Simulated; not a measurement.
Input:

InP:
```
CELL_PARAMETERS angstrom
      0.00000     2.93934     2.93934
      2.93934     0.00000     2.93934
      2.93934     2.93934     0.00000
ATOMIC_POSITIONS crystal
  In 0.00000 0.00000 0.00000
  P  0.75000 0.75000 0.75000
```

This is the PBEsol-relaxed structure.

**Question.** All from PBEsol (plane waves, PAW), unless another level is named. Give the gap with spin–orbit coupling.

**Answer.** 0.54 eV.

**Question.** Next, the formation energy from the elements (no fitted shifts)?

**Answer.** -0.21 eV/atom.

**Question.** What about the hole effective mass, band 3 of 3 at the edge?

**Answer.** 0.045 along [100], 0.041 along [110], 0.040 along [111] (mₑ).

**Question.** Next, the weight of the conduction-edge state by species (Voronoi cells)?

**Answer.** In 56 %, P 44 %.

Space group F-43m (zinc blende). The cell was relaxed with PBEsol under the symmetry of its start. The references are the lowest solids computed at this level, not always the standard phases. Spin–orbit coupling is left out wherever it is not named.

Potentials: the earlier of the program's two PAW sets. The files were generated under PBE; for other functionals the program regenerates the frozen cores, and for LDA and PBEsol the local potential too.
